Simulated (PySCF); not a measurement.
**C3H5N3 (SMILES N=c1[nH]cc[nH]1): properties at several levels of theory**

| quantity | value | level | conditions |
|---|---|---|---|
| dipole moment | 3.36 D | CAM-B3LYP/def2-TZVP, PySCF | [1] |
| dipole moment | 3.12 D | PBE/def2-TZVP, PySCF | [1] |
| highest occupied level | -6.47 eV | CAM-B3LYP/def2-TZVP, PySCF | [1] |
| highest occupied level | -4.13 eV | PBE/def2-TZVP, PySCF | [1] |
| mean static polarisability | 54.9 bohr³ | CAM-B3LYP/def2-TZVP, PySCF | [1] |
| mean static polarisability | 56.8 bohr³ | PBE/def2-TZVP, PySCF | [1] |
| orbital gap | 8.13 eV | CAM-B3LYP/def2-TZVP, PySCF | [1] |
| orbital gap | 4.05 eV | PBE/def2-TZVP, PySCF | [1] |

[1] gas phase, geometry B3LYP-D3(BJ)/def2-SVP.

Each value carries the errors of the level beside it; levels differ from row to row.
